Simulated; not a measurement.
MgTe (zinc blende), conventional cell a = b = c = 6.439 Å, α = β = γ = 90.00°. The calculation uses the primitive cell of 2 atoms, to which meshes and values per cell refer.

E(V) scan at fixed shape, V₀ the volume above. Symmetry pins the atoms to their sites.

These are PBEsol (plane waves to 420 eV, PAW, scalar-relativistic) values and carry that method's errors. k mesh 9×9×9 (Γ-centred), Fermi-Dirac smearing 0.05 eV. E stands for the smeared free energy. MgTe was relaxed with its symmetry unable to fall. Spin-orbit coupling is left out, though Te is heavy. This structure of MgTe comes from the Materials Project and wasn't matched to a measured cell, so whether it has been observed is unchecked; the measured ambient cells at hand have space group No. 186. ΔE is measured from the relaxed starting cell.

| V (Å³/atom) | ΔE (meV/atom) |
|---|---|
| 28.025 | 130.0 |
| 28.915 | 85.6 |
| 29.805 | 52.1 |
| 30.694 | 27.9 |
| 31.584 | 11.8 |
| 32.474 | 2.8 |
| 33.363 | 0.0 |
| 34.253 | 2.5 |
| 35.143 | 9.8 |
| 36.033 | 21.1 |
| 36.922 | 36.0 |
| 37.812 | 53.9 |
| 38.702 | 74.6 |

Question: What is the fitted pressure derivative B₀′?

Answer: 4.1.

Question: What bulk modulus B₀ follows from a third-order Birch-Murnaghan fit?

Answer: 36.2 GPa. Check by three points about V = 33.363 Å³/atom, step 0.890: d²E/dV² ≈ (2.8 − 2·0.0 + 2.5) meV / 0.890² = 0.00669 eV/Å⁶, and V·d²E/dV² × 160.2 = 35.8 GPa.

(Under strain, the slope of the energy per volume gives the stress and its curvature an elastic modulus.)
